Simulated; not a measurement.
HfO$_{2}$ (rutile, P4_2/mnm) under volume change, PBEsol (plane waves, PAW), shape and atoms relaxed at each volume.

```csv
V (Å³/atom),E − E(relaxed) (meV/atom),P (GPa),gap on the k-mesh (eV)
11.363,81.5,25.26,4.23
11.737,34.2,15.46,4.10
12.112,8.1,7.12,3.99
12.487,0.0,0.00,3.89
12.861,7.3,-6.05,3.81
13.236,27.5,-11.12,3.74
13.610,58.6,-15.34,3.69
```

**Question.** What does a third-order Birch–Murnaghan fit give for V₀, B₀ and B′?

**Answer.** V₀ = 12.49 Å³/atom, B₀ = 217 GPa, B′ = 4.5.

**Question.** How does the gap respond to pressure near equilibrium?

**Answer.** dE_g/d ln V ≈ -3.0 eV, so dE_g/dP = −(dE_g/d ln V)/B₀ ≈ 14 meV/GPa (for the gap sampled on this mesh).

The first step of the workflow began from a Materials Project structure, measured or hypothetical; the Crystallography Open Database copy checked does not list it. It is not the phase usual at ambient conditions (monoclinic, space group No. 14). The cell was relaxed with PBEsol under the symmetry of its start; whether a distortion lowers the energy is not shown. No spin polarisation was allowed. Scalar-relativistic: spin–orbit coupling is off unless named, which matters more the heavier the elements.

Potentials: the earlier of the program's two PAW sets. The files were generated under PBE; for other functionals the program regenerates the frozen cores, and for LDA and PBEsol the local potential too.
